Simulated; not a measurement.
In DFT-r²SCAN with PAW potentials, HfGeSe in the tetragonal phase (P4/nmm; Se on 2c, Ge on 2a, Hf on 2c) relaxes to a = 3.704 Å, c = 8.238 Å. Against the elements it lies at -1.05 eV/atom, with no fitted shifts.

Electronic character: metallic (no gap).

Bader charges are Se -1.13, Ge -0.66, Hf +1.79 e.

The workflow started from an entry of the Crystallography Open Database (COD). Its standing as an ambient phase is unchecked. The cell keeps a stress of up to 0.3 GPa. The cell was relaxed with r²SCAN under the symmetry of its start; whether a distortion lowers the energy is not shown. The run is not spin-polarised. A small band overlap can be real or an error of a semilocal functional. The references are the lowest solids computed at this level, not always the standard phases. Scalar-relativistic: spin–orbit coupling is off unless named, which matters more the heavier the elements.

Potentials: the later of the program's two PAW sets.
